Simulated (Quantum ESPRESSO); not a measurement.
pw.x input (Quantum ESPRESSO 7.5; PBE, PseudoDojo stringent norm-conserving files, scalar-relativistic):

```
&CONTROL
  calculation = 'scf'
  pseudo_dir = './pseudo'
  outdir = './out'
  tprnfor = .true.
  tstress = .true.
/
&SYSTEM
  ibrav = 0
  nat = 2
  ntyp = 2
  ecutwfc = 100.0
  ecutrho = 400.0
  occupations = 'smearing'
  smearing = 'fd'
  degauss = 0.002
  nbnd = 27
  assume_isolated = '2D'
/
&ELECTRONS
  conv_thr = 2e-10
/
ATOMIC_SPECIES
Sb 121.7600 Sb.upf
Bi 208.9804 Bi.upf
CELL_PARAMETERS angstrom
  4.166350847307   0.000000000000   0.000000000000
 -2.083175423653   3.608165674846   0.000000000000
  0.000000000000   0.000000000000  14.600000000000
ATOMIC_POSITIONS crystal
Sb   0.333333333000   0.666666667000   0.057225239500
Bi   0.000000000000   0.000000000333  -0.057225239500
K_POINTS automatic
12 12 1 0 0 0
```

End of the output:

```
     total energy              =    -970.44357395 Ry
     estimated scf accuracy    <       0.00000013 Ry
     total energy              =    -970.44357399 Ry
     estimated scf accuracy    <          4.6E-09 Ry
     total energy              =    -970.44357399 Ry
     estimated scf accuracy    <          3.1E-10 Ry
[...]
     the Fermi energy is    -3.8896 ev
!    total energy              =    -970.44357399 Ry
     estimated scf accuracy    <          4.6E-11 Ry
     smearing contrib. (-TS)   =      -0.00000000 Ry
     internal energy E=F+TS    =    -970.44357399 Ry
     The total energy is F=E-TS. E is the sum of the following terms:
     one-electron contribution =   -3044.28021314 Ry
     hartree contribution      =    1483.25103221 Ry
     xc contribution           =    -140.79442247 Ry
     ewald contribution        =     731.38002942 Ry
     convergence has been achieved in  10 iterations
     Forces acting on atoms (cartesian axes, Ry/au):
     atom    1 type  1   force =     0.00000000    0.00000000    0.01224332
     atom    2 type  2   force =     0.00000000    0.00000000   -0.01224332
     Total force =     0.017315     Total SCF correction =     0.000113
```
In a gapped system the printed Fermi energy is only some level inside the gap.

Spin-orbit coupling is not included.

Geometry relaxed with PBEsol.
